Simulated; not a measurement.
Consider the following.

YOF:
```cif
data_F2O2Y2
_chemical_formula_sum 'Y2 O2 F2'
_space_group_name_H-M_alt 'P 1'
_space_group_IT_number 1
_cell_length_a 6.55638
_cell_length_b 6.55638
_cell_length_c 6.55638
_cell_angle_alpha 33.122
_cell_angle_beta 33.122
_cell_angle_gamma 33.122
loop_
_space_group_symop_operation_xyz
  'x, y, z'
loop_
_atom_site_label
_atom_site_type_symbol
_atom_site_fract_x
_atom_site_fract_y
_atom_site_fract_z
_atom_site_occupancy
Y1 Y 0.74180 0.74180 0.74180 1
Y2 Y 0.25820 0.25820 0.25820 1
O1 O 0.62120 0.62120 0.62120 1
O2 O 0.37880 0.37880 0.37880 1
F1 F 0.13042 0.13042 0.13042 1
F2 F 0.86958 0.86958 0.86958 1
```

This is the LDA-relaxed structure.

Task: All from LDA (plane waves, PAW), unless another level is named. Give the electronic dielectric constant ε∞ (DFPT).

Result: 3.59 (xx = yy), 3.34 (zz).

Task: Predict the Born charges (a third of the trace).

Result: Y +3.71, O -2.24, F -1.46 e.

Task: What about the static dielectric constant ε0 (ions relaxed, cell fixed)?

Result: 12.4 (xx = yy), 11.5 (zz).

Space group R-3m. The workflow started from a Materials Project entry (that database holds measured and hypothetical structures alike); the Crystallography Open Database files this formula in space group No. 166, but the cells were not matched. Its standing as an ambient phase is unchecked. The LDA relaxation kept the symmetry of its start; of distortions, only those at the zone centre were tested. No spin polarisation was allowed. Scalar-relativistic: spin–orbit coupling is off unless named, which matters more the heavier the elements.

Potentials: the later of the program's two PAW sets.
